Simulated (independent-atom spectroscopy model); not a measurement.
Ion backscattering of V₃CoP₄O₁₆

Material: V₃CoP₄O₁₆, density 3.4 g/cm³ (from a DFT-relaxed cell). Simulated ion backscattering from a thin film (Rutherford cross sections with L'Ecuyer screening, mean atomic weights, no energy loss or resonances); ideal resolution, and atoms about as light as the ion give no peak.

Conditions: 0.3 MeV ¹H ions, scattering angle 170°.

```csv
energy (keV),assignment,relative intensity,kinematic factor,cross section (b/sr)
233.6,O,64.6,0.7786,0.926
263.7,P,56.9,0.8789,3.26
277.3,V,100.0,0.9245,7.64
280.3,Co,45.8,0.9344,10.5
```

Q: How do the shares of the listed intensity compare with the atomic fractions?

A: V: 37.4 % of the intensity, 12.5 % of the atoms; O: 24.2 % of the intensity, 66.7 % of the atoms; P: 21.3 % of the intensity, 16.7 % of the atoms; Co: 17.1 % of the intensity, 4.2 % of the atoms. The Rutherford cross section grows roughly as Z².
